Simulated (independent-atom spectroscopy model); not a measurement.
Simulated ion backscattering from a thin film (Rutherford cross sections with L'Ecuyer screening, mean atomic weights, no energy loss or resonances); ideal resolution, and atoms about as light as the ion give no peak. Conditions: 2 MeV ⁴He ions, scattering angle 160°.

Q: Which composition gives this spectrum?

```tsv
energy (keV)	relative intensity
1514	5.6
1534	6.5
1847	100.0
```

In this model the signal per atom, relative to the largest, is 0.112 for the peak at 1514, 0.129 for the peak at 1534, 1.00 for the peak at 1847.

A. FeNiPt₂
B. Fe₃Ni₃Pt₂
C. Fe₂Ni₂Pt
D. FeNiPt₆

A: A. Assignments: 1514 Fe, 1534 Ni, 1847 Pt. Intensity over signal per atom gives Fe 5.6/0.112 ≈ 50, Ni 6.5/0.129 ≈ 50, Pt 100.0/1.00 ≈ 100, in the ratio 1 : 1 : 2.
